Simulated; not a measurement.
# CaO with Sb replacing O: gradients before and after relaxing the atoms

Start: a supercell of CaO (rock salt type, Fm-3m) built from a structure deposited in the COD, with all atoms left at the host's positions.

```cif
data_Ca27SbO26
_symmetry_space_group_name_H-M 'Fm-3m'
_symmetry_Int_Tables_number 225
_cell_length_a 14.4390
_cell_length_b 14.4390
_cell_length_c 14.4390
_cell_angle_alpha 90.000
_cell_angle_beta 90.000
_cell_angle_gamma 90.000
loop_
_atom_site_label
_atom_site_type_symbol
_atom_site_symmetry_multiplicity
_atom_site_Wyckoff_symbol
_atom_site_fract_x
_atom_site_fract_y
_atom_site_fract_z
Ca1 Ca 32 f 0.3333 0.8333 0.8333
Ca2 Ca 24 e 0.5000 0.0000 0.8333
Ca6 Ca 48 h 0.8333 0.1667 0.0000
Ca27 Ca 4 a 0.0000 0.5000 0.5000
Sb Sb 4 b 0.5000 0.0000 0.0000
O29 O 48 i 0.6667 0.1667 0.0000
O32 O 32 f 0.8333 0.1667 0.1667
O42 O 24 e 0.0000 0.5000 0.3333
```

One atom of each set is listed; the run and its k-mesh use a cell of 54 atoms with edges of 10.21, 10.21, 10.21 Å.

The numbers come from a DFT calculation (PBE, plane waves and PAW, scalar-relativistic, collinear spin, 420 eV cutoff, Γ-centred 2×2×2 k-points, Fermi–Dirac smearing 0.01 eV). Start moments as typed (μB): 1 on each Sb, none on the rest.

The largest force at the start is 6.5 eV/Å. Relaxing the ions at fixed cell moves them by 0.286 Å at most (atom 5, Ca) and 0.104 Å rms.

```
site  moved (Å)             first shell before                                  first shell after  V_zz before (10²¹ V/m²)  η before
 Ca1      0.012                  6 O at 2.41 Å                                 6 O at 2.40–2.42 Å                   -0.056      0.00
 Ca2      0.286  5 O at 2.41 Å, 1 Sb at 2.41 Å  1 O at 2.20 Å, 1 Sb at 2.69 Å; also 4 O at 2.47 Å                    -1.48      0.00
 Ca6      0.012                  6 O at 2.41 Å                                 6 O at 2.35–2.42 Å                   -0.026      0.03
  Sb      0.000                 6 Ca at 2.41 Å                                     6 Ca at 2.69 Å                     0.00         –
 O29      0.068                 6 Ca at 2.41 Å                                6 Ca at 2.35–2.47 Å                     0.56      0.39
 O42      0.074                 6 Ca at 2.41 Å                                6 Ca at 2.20–2.42 Å                     0.27      0.00
```

(1) What are V_zz and η after the relaxation?

Answers

(1) 

| site | V_zz after | η after | change of V_zz |
| --- | --- | --- | --- |
| Ca1 | 0.30 | 0.00 | +0.36 |
| Ca2 | -4.16 | 0.00 | -2.68 |
| Ca6 | -0.95 | 0.94 | – |
| Sb | 0.00 | – | 0.00 |
| O29 | 0.68 | 0.97 | – |
| O42 | -1.62 | 0.00 | -1.89 |

The largest change of V_zz along a kept axis is on Ca2, from -1.48 to -4.16. Small gradients that grow severalfold: O42 (0.27 to -1.62). V_zz changes sign on O42 (same axis), Ca1 (same axis). On O29, Ca6 the largest principal value lies along another axis in the second run, so the two V_zz can't be compared directly. Other sites with |V_zz| of 0.02 or less aren't listed.

The defect repeats with the cell of 54 atoms, so it feels its images: sites between two images don't show the values beside a lone defect, and zeros or small values of η there can come from the images' arrangement. The defect cell has no gap above 0.1 eV on its mesh, so the values can hang on the smearing and the k-mesh. Without spin–orbit coupling (the program notes it for Sb) the gradients can shift by some per cent, and by up to a factor of two, as the program warns. The run lost most of its start moments on Sb; a state with other moments may lie lower.
Before: The cell keeps the host's lattice, where the PBE pressure is 8 GPa. The neighbours have not yet relaxed around the defect (largest force 6.5 eV/Å), so the values at and beside it are those of a strained start, not of the defect in a real crystal.
After: The relaxation keeps the site symmetry m-3m of the start, so the impurity can't leave its site; a distortion that would localise the partly filled state isn't explored. The cell keeps the host's lattice, where the PBE pressure is 6 GPa.

Run times: of two timed runs behind this (inputs of 54 atoms), the shorter took 66 s of wall time and the longer 2.8 min, on 4 threads of Arm Neoverse V1. Launch command: `dft run input.yaml --threads 4 --pin off --max-ram 8192MiB --backend cpu --events-out ev --progress --plain --runs-dir out`. The machines were shared with other jobs. The program was a development build.
